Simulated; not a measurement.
PI$_{2}$:
```
CELL_PARAMETERS angstrom
     -1.82854    -0.87241    -6.82728
     -1.00706    -6.72162     0.00000
     -4.20790     0.00000     0.00000
ATOMIC_POSITIONS crystal
  P  0.03846 0.85887 0.38147
  P  0.96154 0.14113 0.61853
  I  0.34748 0.77134 0.57093
  I  0.65252 0.22866 0.42907
  I  0.80065 0.68223 0.82544
  I  0.19935 0.31777 0.17456
```

Relaxed with LDA. Special points in fractions of this cell's reciprocal vectors: Γ (0.000, 0.000, 0.000); X (0.500, 0.000, 0.000); Y (0.000, 0.500, 0.000); Z (0.000, 0.000, 0.500); R (0.500, 0.500, 0.500); T (0.000, 0.500, 0.500); U (0.500, 0.000, 0.500); V (0.500, 0.500, 0.000).

List the band energies nearest the valence-band maximum at these points for the unnamed program at the LDA level (PAW).

In eV from the valence-band maximum; about four levels below and three above (degenerate sets whole), none deeper than 8.9 eV; points with the same levels are listed once.

```tsv
k	below	above
Γ	-1.13 -0.81 -0.80 -0.72	1.79 1.85 2.35
X	-1.28 -1.19 -0.79 -0.72	1.73 2.12 2.54
Y	-1.35 -1.23 -1.13 -0.59	1.65 1.75 2.67
Z	-1.88 -1.87 -1.03 -0.75 -0.47	1.66 2.40 2.55
R	-1.35 -1.25 -0.96 -0.04	1.32 2.35 2.49
T	-1.45 -1.41 -0.82 -0.29	1.48 1.80 2.08
U	-1.86 -0.94 -0.73 -0.02	1.71 1.92 2.37
V	-1.64 -1.35 -0.93 -0.74	1.90 2.32 2.42
```

Space group P-1. The workflow started from an entry of the Crystallography Open Database (COD, 120 K). Its standing as an ambient phase is unchecked. The LDA relaxation kept the symmetry of its start; its stability against distortions is not shown here. A crystal of weakly bound molecules computed without a dispersion correction: the cell and the soft elastic constants depend strongly on that. Scalar-relativistic: spin–orbit coupling is off unless named, which matters more the heavier the elements.

Potentials: the later of the program's two PAW sets.
